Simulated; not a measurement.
## Y2H2C: reading a single point

```
CELL_PARAMETERS angstrom
1.85422 3.21160 0.00000
-1.85422 3.21160 0.00000
0.00000 0.00000 6.08398
ATOMIC_POSITIONS crystal
H 0.33330 0.33340 0.60700
H 0.66670 0.66660 0.39300
Y 0.33330 0.33340 0.22650
Y 0.66670 0.66660 0.77350
C 0.00000 0.00000 0.00000
```

Method: r2SCAN, no spin polarisation; PAW, plane waves to 500 eV, 8×8×4 Γ-centred mesh, cold occupations (width 0.1823 eV), atoms fixed.

Contacts: H–Y at 2.31 Å: least valence density 0.21 e/Å³ and ELF 0.14 there. H–H at 2.51 Å: least valence density 0.10 e/Å³ and ELF 0.15 there. Y–C at 2.55 Å: least valence density 0.31 e/Å³ and ELF 0.20 there. Both are smooth PAW fields, read partly inside the augmentation spheres.
Stress: The pressure is -4.0 GPa (compression positive), so with the atoms held at these fractions the cell would first shrink.
Electronic structure: It is a semimetal on this mesh, with about 0.086 states/eV a cell as the mean within 0.25 eV of the Fermi level, mostly Y d (39 %), C p (35 %) and H s (22 %).
Forces: The largest is on Y3 (and as large on other atoms): 0.48 eV/Å, components (0.00, 0.00, -0.48). It makes 180° with the line to a nearest neighbour, H1 at 2.31 Å, pointing away from it.

Origin: a database entry at a rescaled volume. Caveats: wide smearing.

The run behind this (5 atoms in its input) took 43 s of wall time on one thread (processor not recorded). The program was a development build.
